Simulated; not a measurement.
# Is this Al6O stable against decomposition?

Computed with DFT PBE, scalar-relativistic, plane waves, PAW. All cells share a 420 eV cutoff and Γ-centred k meshes spaced about 0.3 Å⁻¹ or finer (0.25 for metals, 2π included). No spin polarisation.

The zero of energy is the elements' standard structures at the same level (O₂ as a molecule); no fitted shifts are applied.

These are static total energies at zero pressure.

The competitors are the elements and 4 reference phases of this chemical system (from databases or known types: Al11O18, Al2O, Al2O3, AlO2), relaxed at the same level; some compounds that the part of the Crystallography Open Database at hand lists (AlO) aren't among them, so the margin is a lower bound.

The candidate was reached from: a cell proposed by chemical analogy.

```xyz
7
Lattice="2.8864 0.0000 0.0000 -1.4432 2.4997 0.0000 0.0000 0.0000 14.4880" Properties=species:S:1:pos:R:3 pbc="T T T"
Al    0.0000    1.6665    1.0063
Al    0.0000    0.0000   12.4857
Al    1.4432    0.8332   10.1302
Al    0.0000    0.0000    5.5280
Al    0.0000    1.6665    7.8350
Al    1.4432    0.8332    3.2467
O     0.0000    0.0000    0.0594
```

Question: Into what would it decompose?

Answer: Its formation energy is -0.580 eV/atom. The lowest competing mixture at this composition is this:

```csv
phase,space group,source,share of atoms,ΔE_f (eV/atom)
Al,-,element,0.7619,0.000
Al2O3,R-3c (No. 167),Materials Project,0.2381,-2.978
```

The mixture lies at -0.709 eV/atom, and the candidate lies at least 129 meV/atom above it. Phonons aren't part of this comparison.
